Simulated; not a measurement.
TiAs4Si2:
```
CELL_PARAMETERS angstrom
      3.70062     0.00000     0.00000
     -1.85031     3.20483     0.00000
      0.00000     0.00000    46.00000
ATOMIC_POSITIONS crystal
  As 0.33333 0.66667 0.39394
  Si 0.66667 0.33333 0.41745
  As 0.66667 0.33333 0.46822
  Ti 0.00000 0.00000 0.50000
  As 0.33333 0.66667 0.53178
  Si 0.33333 0.66667 0.58255
  As 0.66667 0.33333 0.60606
```
The layer is periodic in x and y and isolated along z.

Relaxed with PBE. Special points in fractions of this cell's reciprocal vectors: Γ (0.000, 0.000, 0.000); M (0.500, 0.000, 0.000); K (0.333, 0.333, 0.000).

Q: List the band energies nearest the Fermi level at these points for plane-wave PAW PBE.

A: In eV from the Fermi level; about four levels below and three above (degenerate sets whole), none deeper than 8.9 eV; points with the same levels are listed once.

```json
[
 {"k": "Γ", "below": "-1.23 -1.23 -1.13 -1.13", "above": "0.39 0.58 0.58"},
 {"k": "M", "below": "-1.60 -1.35 -0.47 -0.24", "above": "1.13 1.22 1.29"},
 {"k": "K", "below": "-3.21 -3.21 -1.94 -1.77 -1.77", "above": "0.98 0.98 1.05"}
]
```

Space group P-3m1 (MA2Z4 (octahedral core, outer Z over the far inner Z)-type). The layer was typed in or built on a layer type; whether it exists free-standing was not checked. Symmetry was held in the PBE relaxation; whether a distortion lowers the energy is not shown. No spin polarisation was allowed. Scalar-relativistic: spin–orbit coupling is off unless named, which matters more the heavier the elements.

Potentials: the later of the program's two PAW sets.
